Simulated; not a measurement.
Here is the system:

AlNi$_{3}$:
```
CELL_PARAMETERS angstrom
      3.51917     0.00000     0.00000
      0.00000     3.51917     0.00000
      0.00000     0.00000     3.51917
ATOMIC_POSITIONS crystal
  Al 0.00000 0.00000 0.00000
  Ni 0.00000 0.50000 0.50000
  Ni 0.50000 0.00000 0.50000
  Ni 0.50000 0.50000 0.00000
```
The run started spin-polarised.

This is the PBEsol-relaxed structure.

Q: All from plane-wave PAW PBEsol, unless another level is named. Predict the Debye temperature from the elastic constants.

A: 517 K.

Q: And the elastic constants (relaxed ions, GPa)?

A: C11 = 266, C12 = 172, C44 = 144.

Space group Pm-3m (Cu3Au type). Symmetry was held in the PBEsol relaxation. Magnetic state: the static run (Gaussian smearing) ended weakly ferromagnetic, 0.69 μB per cell; this is the only order run, not a proven ground state. The broader smearing of the elastic run can quench so weak a moment. As this level gives no gap, shear constants depend on the k-mesh and smearing (Fermi–Dirac, 0.1 eV here).

Potentials: the later of the program's two PAW sets.
